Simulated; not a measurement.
A run. Input:

Input:
```yaml
crystal:
  lattice:
    - [-1.5775, 1.5775, 1.5775]
    - [1.5775, -1.5775, 1.5775]
    - [1.5775, 1.5775, -1.5775]
  atoms:
    - { symbol: W, position: [0.0, 0.0, 0.0] }
kpoints:
  mp_grid: { grid: [15, 15, 15] }
basis: { xc_grid: 2 }
hamiltonian:
  xc: pbe
  pseudopotentials: { kind: paw }
scf:
  occupations: { method: gaussian, width: 0.1 }
relax:
  f_tol: 0.02
  max_steps: 150
  cell: {}
output: { eigenvalues: true }
```

Output (shortened):

```
Pseudopotential: W, paw, valence charge 14
Functional definition: PBE
Crystal: 1 atoms, lattice volume = 15.702 Å³
Basis set: ecut = 420 eV, 321 PW (Γ), exchange–correlation on 40×40×40 points (8 copies of the dense FFT grid, shifted against one another)
Bands: 11, of which v1, the nominal top of the filled ones, is band 7 counted from 1 (6 counted from 0)
Symmetry: 48 space group operations
Space group: Im-3m (ITA 229), of the structure as read, at distance tolerance 2.5e-5 Å
k-points: 120 of 3375
SCF iter   1: F=—  HF=-10384.811007 eV  |F-HF|=—  |Δ(HF+E_count)|=         —  Δρ=1.67e-3  dr2=1.14e-4  ethr=1.77e-3  ⟨swp⟩=5.0  Hψ=6939  notcnv=0
preconditioner: auto → none
SCF iter   2: F=—  HF=-10384.810742 eV  |F-HF|=—  |Δ(HF+E_count)|=   2.65e-4  Δρ=9.07e-4  dr2=3.57e-5  ethr=8.11e-7  ⟨swp⟩=2.2  Hψ=3003  notcnv=0
SCF iter   3: F=—  HF=-10384.810770 eV  |F-HF|=—  |Δ(HF+E_count)|=   2.76e-5  Δρ=3.18e-4  dr2=1.35e-5  ethr=2.55e-7  ⟨swp⟩=2.0  Hψ=2147  notcnv=0
SCF iter   4: F=—  HF=-10384.810764 eV  |F-HF|=—  |Δ(HF+E_count)|=   5.86e-6  Δρ=1.19e-4  dr2=1.69e-6  ethr=9.66e-8  ⟨swp⟩=2.9  Hψ=2053  notcnv=0
SCF iter   5: F=—  HF=-10384.810763 eV  |F-HF|=—  |Δ(HF+E_count)|=   7.49e-7  Δρ=3.69e-5  dr2=1.69e-7  ethr=1.21e-8  ⟨swp⟩=2.0  Hψ=2139  notcnv=0
SCF iter   6: F=-10384.810763 eV  HF=-10384.810763 eV  |F-HF|=1.51e-8  |Δ(HF+E_count)|=   6.59e-8  Δρ=1.22e-5  dr2=1.84e-8  ethr=7.14e-10  ⟨swp⟩=4.9  Hψ=5346  notcnv=0
SCF 1 converged in 6 iterations: F = -10384.810763 eV  dr2 = 1.84e-8
relax step   1: F+E_penalty+E_count = -10384.81076331 eV  Δ(F+E_penalty+E_count) = +0.000e0 eV  max|allowed force component| = 0.000e0 eV/Å  Δτ_max = 0.0000 Å  P = +8.958 GPa  Ω = 15.702 Å³  (6 SCF iters, dr2 threshold 1.00e-7 eV, accepted)
Crystal: 1 atoms, lattice volume = 17.353 Å³
iter 1 solved again at ethr=4.42e-6 eV; its pass at ethr=3.10e-3 eV (dr2=6.19e-4 eV) is discarded
SCF iter   1: F=—  HF=-10384.745109 eV  |F-HF|=—  |Δ(HF+E_count)|=         —  Δρ=3.58e-3  dr2=6.08e-4  ethr=4.42e-6  ⟨swp⟩=1.5  Hψ=10050  notcnv=0
preconditioner: auto → none
SCF iter   2: F=—  HF=-10384.745488 eV  |F-HF|=—  |Δ(HF+E_count)|=   3.79e-4  Δρ=1.83e-3  dr2=1.57e-4  ethr=4.34e-6  ⟨swp⟩=1.0  Hψ=1320  notcnv=0
SCF iter   3: F=—  HF=-10384.745638 eV  |F-HF|=—  |Δ(HF+E_count)|=   1.49e-4  Δρ=1.15e-4  dr2=1.74e-6  ethr=1.12e-6  ⟨swp⟩=2.2  Hψ=1933  notcnv=0
SCF iter   4: F=—  HF=-10384.745637 eV  |F-HF|=—  |Δ(HF+E_count)|=   1.03e-6  Δρ=2.53e-5  dr2=3.25e-8  ethr=7.14e-10  ⟨swp⟩=6.2  Hψ=6648  notcnv=0
SCF iter   5: F=-10384.745637 eV  HF=-10384.745637 eV  |F-HF|=2.38e-10  |Δ(HF+E_count)|=   1.01e-9  Δρ=2.16e-6  dr2=4.38e-10  ethr=2.32e-10  ⟨swp⟩=1.9  Hψ=4108  notcnv=0
SCF 2 converged in 5 iterations: F = -10384.745637 eV  dr2 = 4.38e-10
relax step   2: F+E_penalty+E_count = -10384.74563661 eV  Δ(F+E_penalty+E_count) = +6.513e-2 eV  max|allowed force component| = 0.000e0 eV/Å  Δτ_max = 0.0000 Å  P = -18.950 GPa  Ω = 17.353 Å³  energy of the carried Pulay correction = -7.705e-4 eV  (5 SCF …
Crystal: 1 atoms, lattice volume = 16.197 Å³
iter 1 solved again at ethr=1.89e-6 eV; its pass at ethr=3.10e-3 eV (dr2=2.65e-4 eV) is discarded
SCF iter   1: F=—  HF=-10384.822154 eV  |F-HF|=—  |Δ(HF+E_count)|=         —  Δρ=2.48e-3  dr2=2.70e-4  ethr=1.89e-6  ⟨swp⟩=2.0  Hψ=9986  notcnv=0
preconditioner: auto → none
SCF iter   2: F=—  HF=-10384.822307 eV  |F-HF|=—  |Δ(HF+E_count)|=   1.53e-4  Δρ=1.27e-3  dr2=6.92e-5  ethr=1.89e-6  ⟨swp⟩=1.0  Hψ=1320  notcnv=0
SCF iter   3: F=—  HF=-10384.822366 eV  |F-HF|=—  |Δ(HF+E_count)|=   5.92e-5  Δρ=4.49e-5  dr2=1.73e-7  ethr=4.95e-7  ⟨swp⟩=1.9  Hψ=1611  notcnv=0
SCF iter   4: F=—  HF=-10384.822366 eV  |F-HF|=—  |Δ(HF+E_count)|=   5.36e-9  Δρ=1.08e-5  dr2=1.24e-8  ethr=1.24e-9  ⟨swp⟩=2.0  Hψ=2033  notcnv=0
SCF iter   5: F=—  HF=-10384.822366 eV  |F-HF|=—  |Δ(HF+E_count)|=   5.56e-9  Δρ=2.09e-6  dr2=3.60e-10  ethr=8.89e-11  ⟨swp⟩=2.0  Hψ=1956  notcnv=0
SCF iter   6: F=-10384.822366 eV  HF=-10384.822366 eV  |F-HF|=7.28e-12  |Δ(HF+E_count)|=  1.24e-10  Δρ=1.28e-7  dr2=1.63e-12  ethr=1.00e-12  ⟨swp⟩=4.1  Hψ=6089  notcnv=0
SCF 3 converged in 6 iterations: F = -10384.822366 eV  dr2 = 1.63e-12
relax step   3: F+E_penalty+E_count = -10384.82236588 eV  Δ(F+E_penalty+E_count) = -1.160e-2 eV  max|allowed force component| = 0.000e0 eV/Å  Δτ_max = 0.0000 Å  P = -1.025 GPa  Ω = 16.197 Å³  energy of the carried Pulay correction = -2.392e-4 eV  (6 SCF iters, accepted)
Crystal: 1 atoms, lattice volume = 16.145 Å³
iter 1 solved again at ethr=1.23e-8 eV; its pass at ethr=3.10e-3 eV (dr2=1.72e-6 eV) is discarded
SCF iter   1: F=—  HF=-10384.822566 eV  |F-HF|=—  |Δ(HF+E_count)|=         —  Δρ=1.18e-4  dr2=5.75e-7  ethr=1.23e-8  ⟨swp⟩=2.2  Hψ=8732  notcnv=0
preconditioner: auto → none
SCF iter   2: F=—  HF=-10384.822565 eV  |F-HF|=—  |Δ(HF+E_count)|=   1.05e-6  Δρ=5.99e-5  dr2=1.46e-7  ethr=4.11e-9  ⟨swp⟩=1.0  Hψ=1320  notcnv=0
SCF iter   3: F=-10384.822565 eV  HF=-10384.822565 eV  |F-HF|=1.10e-9  |Δ(HF+E_count)|=   1.50e-7  Δρ=4.09e-6  dr2=1.78e-9  ethr=7.14e-10  ⟨swp⟩=4.1  Hψ=3993  notcnv=0
SCF 4 converged in 3 iterations: F = -10384.822565 eV  dr2 = 1.78e-9
relax step   4: F+E_penalty+E_count = -10384.82256527 eV  Δ(F+E_penalty+E_count) = -1.994e-4 eV  max|allowed force component| = 0.000e0 eV/Å  Δτ_max = 0.0000 Å  P = -0.043 GPa  Ω = 16.145 Å³  energy of the carried Pulay correction = -2.143e-4 eV  (3 SCF …
Crystal: 1 atoms, lattice volume = 16.145 Å³
iter 1 solved again at ethr=4.53e-8 eV; its pass at ethr=3.10e-3 eV (dr2=6.34e-6 eV) is discarded
SCF iter   1: F=—  HF=-10384.822786 eV  |F-HF|=—  |Δ(HF+E_count)|=         —  Δρ=8.22e-5  dr2=1.54e-7  ethr=4.53e-8  ⟨swp⟩=3.0  Hψ=10711  notcnv=0
preconditioner: auto → none
SCF iter   2: F=—  HF=-10384.822783 eV  |F-HF|=—  |Δ(HF+E_count)|=   3.28e-6  Δρ=4.02e-5  dr2=3.46e-8  ethr=1.10e-9  ⟨swp⟩=1.4  Hψ=1520  notcnv=0
SCF iter   3: F=—  HF=-10384.822783 eV  |F-HF|=—  |Δ(HF+E_count)|=   1.59e-8  Δρ=2.12e-6  dr2=2.67e-10  ethr=2.47e-10  ⟨swp⟩=2.3  Hψ=2194  notcnv=0
SCF iter   4: F=—  HF=-10384.822783 eV  |F-HF|=—  |Δ(HF+E_count)|=  8.55e-11  Δρ=5.10e-7  dr2=1.83e-11  ethr=1.91e-12  ⟨swp⟩=2.5  Hψ=2004  notcnv=0
SCF iter   5: F=-10384.822783 eV  HF=-10384.822783 eV  |F-HF|=7.28e-12  |Δ(HF+E_count)|=  1.82e-12  Δρ=2.79e-8  dr2=5.15e-14  ethr=1.00e-12  ⟨swp⟩=5.6  Hψ=4799  notcnv=0
SCF 5 converged in 5 iterations: F = -10384.822783 eV  dr2 = 5.15e-14
relax step   5: F+E_penalty+E_count = -10384.82278310 eV  Δ(F+E_penalty+E_count) = -2.178e-4 eV  max|allowed force component| = 0.000e0 eV/Å  Δτ_max = 0.0000 Å  P = -0.046 GPa  Ω = 16.145 Å³  stress off target by 4.64e-2 GPa  SCF on the basis re-selected at …
basis re-selected at this cell: Δ(F+E_penalty+E_count) = -2.178e-4 eV, ΔP = -0.003 GPa vs the last step
SCF converged after 5 iterations
Stability not checked: this state was not tested for a lower state beside it, because too few of the mixer's solves of this state at the end of the SCF gave a …
Free energy (F): -10384.822783 eV
Harris-Foulkes:  -10384.822783 eV  (|F-HF|=7.28e-12)
Internal energy: -10384.821580 eV  (E = F + TS)
E sigma→0 (E₀):  -10384.822182 eV
Entropy (-TS):   -0.001203 eV (-1.203 meV/atom)
Fermi energy:    22.127840 eV
--- Per-component energies (eV) ---
  E_band       = -87.767442
  E_kinetic    = 449.434979
  E_local      = -611.108826  (includes V_loc(G=0)·N_el)
  E_nonlocal   = 0.220157
  E_hartree    = 218.580091
  E_xc         = -266.822766
  E_vxc        = -238.631316  (∫ρ·V_xc dr)
  E_paw        = -8562.371024  (= ΣΔE_a)
  E_vpaw       = -124.842551  (= ΣTr[D̂ρ^β])
  E_aug_tail   = -0.000063  (compensation charges beyond the density's cutoff)
  E_ewald      = -1612.754127
  E_smearing   = -0.001203  (= −TS)
  E_closure    = 0.000000  (closes the sum)
  Σ components = -10384.822783   (vs F -10384.822783, Δ=0.00e0)
  [band-id]    e_kinetic+e_local+e_nonlocal+2·e_hartree+e_vxc+e_vpaw+e_augmentation_tail = -87.767439   (vs E_band -87.767442, Δ=3.15e-6)
--- Forces (eV/Å), atoms counted from 1 ---
  atom   1  W      0.00000000     0.00000000     0.00000000
  max |Σ_I F_I| component: 0.0 eV/Å
--- Stress (GPa, compression-positive) ---
       -0.046404       0.000000       0.000000
        0.000000      -0.046404       0.000000
        0.000000       0.000000      -0.046404
  P = ⅓ Tr σ = -0.0464 GPa (-0.464 kbar)
--- Band table (eV; the first three rows and the last of 120) ---
  k-point 0: bands = ["-51.9807", "-15.6064", "-15.6064", "-15.6064", "12.6294", "20.9458", "20.9458", "20.9458", "24.3622", "24.3622", "36.6267"]
  k-point 1: bands = ["-51.9754", "-15.6630", "-15.6241", "-15.6066", "12.8398", "20.8193", "20.9170", "21.1493", "24.1639", "24.3647", "36.8020"]
  k-point 2: bands = ["-51.9603", "-15.8209", "-15.6740", "-15.6073", "13.4375", "20.4811", "20.7803", "21.7501", "23.8001", "24.3859", "37.1915"]
  k-point 119: bands = ["-51.7655", "-16.4599", "-16.4501", "-16.4501", "16.5190", "16.5481", "26.6840", "26.6840", "27.0754", "29.8824", "30.8683"]
--- Relaxed structure (4 steps of the walk, 3 accepted, 1 SCFs on fresh bases) ---
  F+E_penalty+E_count = -10384.82278310 eV   max|allowed force component| = 0.000e0 eV/Å   (the final SCF, on the basis selected at the relaxed cell)
  cell:  # Å, volume = 16.1447 Å³
    - [-1.592170721969977, 1.592170721969977, 1.592170721969977]
    - [1.592170721969977, -1.592170721969977, 1.592170721969977]
    - [1.592170721969977, 1.592170721969977, -1.592170721969977]
  atoms:
    - { symbol: W, position: [0.0, 0.0, 0.0] }
```

Cost: roughly 7 core-seconds on shared cores.

The PBE relaxation kept the symmetry of its start. No spin polarisation was allowed. Scalar-relativistic: spin–orbit coupling is off unless named, which matters more the heavier the elements.

Potentials: the later of the program's two PAW sets.

The program is a plane-wave DFT code.
